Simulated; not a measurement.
TaS₂ (CdI2 type)

```xyz
3
Lattice="3.3288 0.0000 0.0000 -1.6644 2.8828 0.0000 0.0000 0.0000 5.7855" Properties=species:S:1:pos:R:3 pbc="T T T"
Ta     0.0000     0.0000     0.0000
S      0.0000     1.9219     1.5448
S      1.6644     0.9609     4.2407
```

In each cell atom 3 (S, nearest neighbour Ta at 2.466 Å; its periodic images, 3.3 Å or more away, move with it) moves by s·(0.577, 0.577, 0.577) (along Cartesian [111]), the rest being held.

These are PBE-D3(BJ) (plane waves to 420 eV, PAW, scalar-relativistic) values and carry that method's errors. k mesh 13×13×7 (Γ-centred), Fermi-Dirac smearing 0.05 eV. Energies are smeared free energies. With partly filled bands, energies and forces of such displacements shift with the k mesh and the smearing. Spin-orbit coupling is left out, though Ta is heavy. TaS2 is run without spin polarisation. TaS2 was relaxed with its symmetry unable to fall. ΔE is measured from the undisplaced structure. The last digit holds for this mesh only.

| s (Å) | ΔE (meV/cell) |
|---|---|
| -0.250 | 231.2 |
| -0.200 | withheld |
| -0.150 | 90.3 |
| -0.100 | 41.7 |
| -0.050 | 10.8 |
| 0.000 | 0.0 |
| 0.050 | 11.9 |
| 0.100 | 49.3 |
| 0.150 | 114.6 |
| 0.200 | 210.2 |
| 0.250 | 338.1 |

Task: Fit a polynomial form (powers 2, 3, 4) to the given rows and predict ΔE at s = -0.200.

Result: Least squares on the 10 given rows: ΔE = (4561)·s² + (3437)·s³ + (-95.65)·s⁴, in meV/cell with s in Å; root-mean-square residual 0.35 meV/cell. At -0.200 the fit gives 154.8 meV/cell; the calculation gives 154.2 meV/cell, so the interpolation is off by 0.6 (+0.4 %). The quadratic term alone would give 182.4 meV/cell.

(A displaced cell: forces are minus the slopes of the energy, force constants its curvatures, and phonons follow from these.)
